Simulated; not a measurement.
# TaGe2 and its competing phases

Method: DFT PBE, scalar-relativistic, plane waves, PAW. Settings: cutoff 420 eV, Γ-centred meshes spaced at most about 0.3 Å⁻¹, and about 0.25 Å⁻¹ or finer for metals (2π included), Gaussian smearing. No spin polarisation.

Formation energies are uncorrected and refer to the elements' standard structures at the same level.

These are static total energies at zero pressure. Spin–orbit coupling, which can matter for Ta, is left out.

The competitors are the elements and 3 reference phases of this chemical system (from databases or known types: Ta3Ge, Ta5Ge3, TaGe2), relaxed at the same level; other known phases may be missing.

The candidate was reached from: random cell.

Space group P6/mmm (No. 191). a = 4.862 Å, b = 4.862 Å, c = 2.702 Å, α = 90.00°, β = 90.00°, γ = 120.00°
```json
{"atom": "Ta", "site": "1a", "symmetry": "6/mmm", "x": "0.0000", "y": "0.0000", "z": "0.0000"}
{"atom": "Ge", "site": "2c", "symmetry": "-6m2", "x": "0.3333", "y": "0.6667", "z": "0.0000"}
```

**Question.** Is it stable, and against what?

**Answer.** Not the lowest form: another structure of the same formula lies lower. Its formation energy is 0.380 eV/atom. The lowest competing phase at this composition is this:

```
phase       space group  source  share of atoms  ΔE_f (eV/atom)
TaGe2  P6_222 (No. 180)     COD          1.0000          -0.222
```

The candidate lies 0.60 eV/atom above this phase. The candidate matches no cell in the subsets of the Crystallography Open Database and the Materials Project at hand. The margin is far too high for a likely synthesis.
